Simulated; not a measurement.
**Sc₂SiF₂ and its competing phases**

Computed with DFT PBE, scalar-relativistic, plane waves, PAW. All cells share a 420 eV cutoff and Γ-centred k meshes spaced about 0.3 Å⁻¹ or finer (0.25 for metals, 2π included). No spin polarisation.

Energies over the elements count from the elements' standard structures at the same level (F₂ as a molecule), with no fitted energy shifts.

All energies are static (0 K, no zero-point motion).

The competitors are the elements and 5 reference phases of this chemical system (from databases or known types: Sc5Si3, ScF3, ScSi, ScSi2, SiF4), relaxed at the same level; other known phases may be missing.

The candidate was reached from: Li2CuO2 type (Immm).

```xyz
5
Lattice="-1.6481 1.8047 6.0454 1.6481 -1.8047 6.0454 1.6481 1.8047 -6.0454" Properties=species:S:1:pos:R:3 pbc="T T T"
Sc    0.0000    1.8047    4.4689
Sc    1.6481    0.0000    1.5765
Si    0.0000    1.8047    0.0000
F     0.0000    0.0000    3.0583
F     0.0000    0.0000    9.0325
```

Question: Is it stable, and against what?

Answer: Not stable. Its formation energy is -2.271 eV/atom. The lowest competing mixture at this composition is this:

| phase | space group | source | share of atoms | ΔE_f (eV/atom) |
| --- | --- | --- | --- | --- |
| ScF3 | Pm-3m (No. 221) | Materials Project | 0.5333 | -3.968 |
| ScSi | Cmcm (No. 63) | Materials Project | 0.2000 | -0.839 |
| Sc5Si3 | P6_3/mcm (No. 193) | Materials Project | 0.2667 | -0.771 |

The mixture lies at -2.490 eV/atom, and the candidate lies 0.22 eV/atom above it. The candidate matches no cell in the subsets of the Crystallography Open Database and the Materials Project at hand. The margin is far too high for a likely synthesis.
